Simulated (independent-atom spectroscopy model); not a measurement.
**Microprobe k-ratios of YMnSi**

Material: YMnSi, density 5.144 g/cm³ (from a DFT-relaxed cell). Simulated microprobe data: single-scattering Monte Carlo (8000 tracks, Dirac elastic cross sections, Joy-Luo stopping), k-ratios against notional pure-element standards, absorption on the way out, no fluorescence or Coster-Kronig feeding. H to Be give no line.

Input settings:

```yaml
task: "epma"
elements: ["Y", "Mn", "Si"]
counts: [1, 1, 1]
density: 5.144   # g/cm^3
beam_energy: 15.0   # keV
take_off_angle: 40   # deg
```

Beam 15 keV at normal incidence, take-off angle 40°.

| line | mass share (%) | k-ratio | k / mass fraction | escaping fraction | mean depth (nm) |
| --- | --- | --- | --- | --- | --- |
| Y Lα | 51.7 | 0.420 | 0.81 | 0.70 | 340 |
| Mn Kα | 32.0 | 0.315 | 0.99 | 0.96 | 260 |
| Si Kα | 16.3 | 0.150 | 0.92 | 0.73 | 340 |

Run: 0.83 s of CPU time on 1 thread of Intel(R) Xeon(R) Processor @ 2.60GHz (shared host), peak memory 0.87 GiB. The time includes the standards where they had not yet been cached.
